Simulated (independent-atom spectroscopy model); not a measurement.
## BaBrCl: X-ray fluorescence

Material: BaBrCl, density 3.956 g/cm³ (from a DFT-relaxed cell). Calculated with the Sherman equation for a thick sample under monochromatic light: primary fluorescence only, ideal detector. Only a fixed set of main lines is modelled (Kα, Kβ; from Sc Lℓ, Lη, Lα, Lβ1-4,6,15, Lγ1-3; from Gd Mα and Mβ, which are rough), and Siegbahn partners within 80 eV are merged at their weighted mean. Lines under 1 keV or 0.3 % are left out.

Conditions: 17.479 keV photons, incidence 45°, take-off 45° from the surface.

```
energy (keV)  assignment  relative intensity  depth (μm)
       4.465    Ba Lα1,2                 2.0         4.1
       4.827      Ba Lβ1                 1.4         4.9
       4.897    Ba Lβ3,4                0.84         5.1
       5.157   Ba Lβ2,15                0.44         5.7
      11.908    Br Kα1,2               100.0          14
      13.290    Br Kβ1,3                18.1          17
      13.469      Br Kβ2                 1.4          17
```

The depth is the 1/e sampling depth of each line in this geometry.

No peak is listed for Cl: its lines are not excited, lie outside the range or fall under the cut.
